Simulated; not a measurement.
Consider the following.

SiO2 (space group P6_3/mmc)

Space group P6₃/mmc (No. 194); a = b = 5.235 Å, c = 8.540 Å, α = β = 90.00°, γ = 120.00°

| atom | site | symmetry | x | y | z |
|---|---|---|---|---|---|
| Si | 4f | 3m. | 0.3333 | 0.6667 | 0.0624 |
| O | 6g | .2/m. | 0.5000 | 0.5000 | 0.5000 |
| O | 2c | -6m2 | 0.3333 | 0.6667 | 0.2500 |

This relaxed cell (volume V₀) is scaled evenly in all directions, its shape held. The atoms relax within the cell's symmetry.

Computed with r2SCAN (plane waves to 500 eV, PAW, scalar-relativistic). k mesh 6×6×3 (Γ-centred), Fermi-Dirac smearing 0.05 eV. E stands for the smeared free energy. Stress and pressure are positive under compression. With the shape held, the modulus is that of even scaling; a crystal free to change shape is softer. SiO2 was relaxed with its symmetry unable to fall. This is one of several known forms of SiO2; the measured ambient cells at hand have space group No. 92 or 136 or 152 or 180. ΔE is measured from the relaxed starting cell.

The scan covers V/V₀ from 0.900 to 1.100 in 11 points.

### Question
What is the fitted pressure derivative B₀′?

### Answer
3.9.

### Question
What bulk modulus at fixed cell shape B₀ follows from a third-order Birch-Murnaghan fit?

### Answer
157 GPa.

(A scan under strain: stresses follow from slopes of the energy per volume, elastic moduli from its curvatures.)
